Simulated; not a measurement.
Pd:
```xyz
1
Lattice="2.5971 0.0000 0.0000 -1.2986 2.2492 0.0000 0.0000 0.0000 26.0000" Properties=species:S:1:pos:R:3 pbc="T T F"
Pd     0.0000     0.0000    13.0000
```
The run is spin-polarised and ferromagnetic, with a small moment of about 0.23 μB per cell in the unstrained layer at 0.1 eV Gaussian smearing. This moment is not converged: 0.05 eV smearing on a coarser k-mesh, at nearly the same lattice constant, gave 0.32 μB. r²SCAN also tends to overstate magnetism in Pd, whose bulk metal is not ferromagnetic.
The layer is periodic in x and y and isolated along z.

In-plane strain on the r²SCAN+D4-relaxed layer, atoms relaxed; r²SCAN+D4 (plane waves, PAW). Strained cells keep their symmetry and size, so buckling under compression is not allowed; words on stability below refer to the unstrained layer.

```
strain x / y (%)  ΔE (meV/atom)  tension xx (N/m)  tension yy (N/m)  work function (eV)
----------------  -------------  ----------------  ----------------  ------------------
-4 / -4                     [?]               [?]               [?]                 [?]
-2 / -2                     [?]               [?]               [?]                 [?]
-1 / 0                      2.0             -1.11             -0.45                6.11
0 / 0                       0.0              0.00              0.00                6.11
1 / 0                       1.8              0.99              0.42                6.10
2 / 2                      19.7              2.54              2.54                6.09
4 / 4                      72.5              4.38              4.38                6.06
```

Task: What belongs in the gaps?

Result: 
- -2 / -2, ΔE (meV/atom): 23.6
- -2 / -2, tension xx (N/m): -3.45
- -2 / -2, tension yy (N/m): -3.45
- -2 / -2, work function (eV): 6.12
- -4 / -4, ΔE (meV/atom): 103.2
- -4 / -4, tension xx (N/m): -8.03
- -4 / -4, tension yy (N/m): -8.03
- -4 / -4, work function (eV): 6.12

Space group P6/mmm (flat triangular-type). The layer was typed in or built on a layer type; whether it exists free-standing was not checked. It is flat by the symmetry kept. The r²SCAN+D4 relaxation kept the symmetry of its start; its stability against distortions is not shown here. Spin order of the final state: ferromagnetic, the only order run, not a proven ground state. The cell computed holds one magnetic atom, so no antiferromagnetic order was within reach. Other orbital occupations within this spin state were not tried. The pairwise dispersion correction was not fitted to metals. Spin–orbit coupling is left out wherever it is not named.

Potentials: the later of the program's two PAW sets.
